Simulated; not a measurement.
YPd₂Si₂ (space group I4/mmm)

```
YPd2Si2
1.0
   -2.07704     2.07704     4.98975
    2.07704    -2.07704     4.98975
    2.07704     2.07704    -4.98975
Y Si Pd
1 2 2
Cartesian
  0.00000   0.00000   0.00000
  0.00000   0.00000   6.15541
  0.00000   0.00000   3.82409
  0.00000   2.07704   2.49488
  2.07704   0.00000   2.49488
```

In each cell atom 3 (Si, nearest neighbour Si at 2.331 Å; its periodic images, 4.15 Å or more away, move with it) moves by s·(0.000, 0.000, 1.000) (along Cartesian z), the rest being held.

All values below come from PBE (plane waves to 420 eV, PAW, scalar-relativistic). k mesh 13×13×13 (Γ-centred), Fermi-Dirac smearing 0.05 eV. E stands for the smeared free energy. Left out: 1 of 11 points, with atoms too close for the PAW data. With partly filled bands, energies and forces of such displacements shift with the k mesh and the smearing. F∥ is the force on the atom along that direction. YPd2Si2 is run without spin polarisation. YPd2Si2 was relaxed with its symmetry unable to fall. ΔE is measured from the undisplaced structure.

Predict the ΔE (meV/cell) and F∥ (eV/Å) at s (Å) = -0.700, -0.560, -0.420, -0.280, -0.140, 0.140, 0.280, 0.560.


```json
[
 {"s (Å)": "-0.700", "ΔE (meV/cell)": "2248", "F∥ (eV/Å)": "5.411"},
 {"s (Å)": "-0.560", "ΔE (meV/cell)": "1526", "F∥ (eV/Å)": "4.842"},
 {"s (Å)": "-0.420", "ΔE (meV/cell)": "907", "F∥ (eV/Å)": "3.958"},
 {"s (Å)": "-0.280", "ΔE (meV/cell)": "427", "F∥ (eV/Å)": "2.865"},
 {"s (Å)": "-0.140", "ΔE (meV/cell)": "114", "F∥ (eV/Å)": "1.570"},
 {"s (Å)": "0.140", "ΔE (meV/cell)": "139", "F∥ (eV/Å)": "-2.097"},
 {"s (Å)": "0.280", "ΔE (meV/cell)": "631", "F∥ (eV/Å)": "-5.142"},
 {"s (Å)": "0.560", "ΔE (meV/cell)": "3511", "F∥ (eV/Å)": "-17.236"}
]
```

(A displaced cell: forces are minus the slopes of the energy, force constants its curvatures, and phonons follow from these.)
